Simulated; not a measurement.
hypothetical TaGe2 (fluorite)

```
TaGe2
1.0
    0.00000     3.09446     3.09446
    3.09446     0.00000     3.09446
    3.09446     3.09446     0.00000
Ta Ge
1 2
Direct
  0.00000   0.00000   0.00000
  0.25000   0.25000   0.25000
  0.75000   0.75000   0.75000
```

A phonon eigenvector at Γ is frozen into this cell: atom i moves by Q times the vector below, so Q is the largest atomic displacement, in Å. The cell is held. It is one choice among 3 degenerate patterns.

| atom | x | y | z |
|---|---|---|---|
| Ge2 | 0.000 | 0.000 | 1.000 |
| Ge3 | 0.000 | 0.000 | -1.000 |

Atoms not listed stay in place.

The numbers are results of PBEsol (plane waves to 420 eV, PAW, scalar-relativistic), not measurements. k mesh 13×13×13 (Γ-centred), Fermi-Dirac smearing 0.05 eV. E stands for the smeared free energy. With partly filled bands, energies and forces of such displacements shift with the k mesh and the smearing. Spin-orbit coupling is left out, though Ta is heavy. TaGe2 is run without spin polarisation. TaGe2 was placed on the fluorite prototype; in this space group it isn't among the measured cells at hand, so it is a hypothetical phase, unless it forms under other conditions. TaGe2 was relaxed with its symmetry unable to fall. The zero of ΔE is the undisplaced structure. The last digit holds for this mesh only.

```csv
Q (Å),ΔE (meV/cell)
-0.2800,withheld
-0.2333,375.3
-0.1867,233.3
-0.1400,128.4
-0.0933,55.5
-0.0467,13.3
0.0000,0.0
0.0467,13.3
0.0933,55.5
0.1400,128.4
0.1867,233.3
0.2333,375.3
0.2800,withheld
```

**Question.** Fit an even polynomial form (powers 2, 4, 6) to the given rows and predict ΔE at Q = -0.2800.

**Answer.** Least squares on the 11 given rows: ΔE = (6295)·Q² + (12580)·Q⁴ + (-28630)·Q⁶, in meV/cell with Q in Å; root-mean-square residual 0.30 meV/cell. At -0.2800 the fit gives 557.1 meV/cell; the calculation gives 561.0 meV/cell, so the extrapolation is off by -3.9 (-0.7 %). The quadratic term alone would give 493.5 meV/cell.

(For displaced atoms, the force is minus the slope of the energy, and its curvature is a force constant, which sets phonon frequencies.)
